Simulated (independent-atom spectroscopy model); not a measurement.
Peak areas are calculated for a homogeneous solid (computed cross sections, dipole angular factors, TPP-2M paths, tabulated binding energies of the elements, no chemical shifts). The TPP-2M gap parameter is set to 0, which shortens the paths if the solid is an insulator. Listed are full shells bound by more than 14 eV, with kinetic energy above 150 eV and area above 1 % of the strongest (a doublet is listed only if both partners pass the cuts on binding and kinetic energy, and then whole if its stronger partner passes 1 %); Auger lines and the 2s levels of N, O and F are left out, and shallow levels are bands in real solids. Conditions: photon energy 1486.7 eV, 90° between source and analyser; density 3.506 g/cm³.

Question: Which composition gives this spectrum?

```csv
binding energy (eV),relative intensity
37.2,10.5
49.3,4.8
66.3,6.3
88.6,10.0
512.1,49.0
519.8,25.1
532.0,100.0
626.7,28.6
1303.0,49.7
```

In this model the signal per atom, relative to the largest, is 1.00 for the peak at 512.1, 0.677 for the peak at 1303.0, 0.511 for the peak at 532.0.

A. Mg₃V₂O₈
B. MgV₂O₄
C. MgV₂O₆
D. Mg₂V₂O₇

Answer: A. Assignments: 37.2 V 3p, 49.3 Mg 2p, 66.3 V 3s, 88.6 Mg 2s, 512.1 V 2p3/2, 519.8 V 2p1/2, 532.0 O 1s, 626.7 V 2s, 1303.0 Mg 1s. Intensity over signal per atom gives V 49.0/1.00 ≈ 49, Mg 49.7/0.677 ≈ 73, O 100.0/0.511 ≈ 200, in the ratio 2 : 3 : 8.
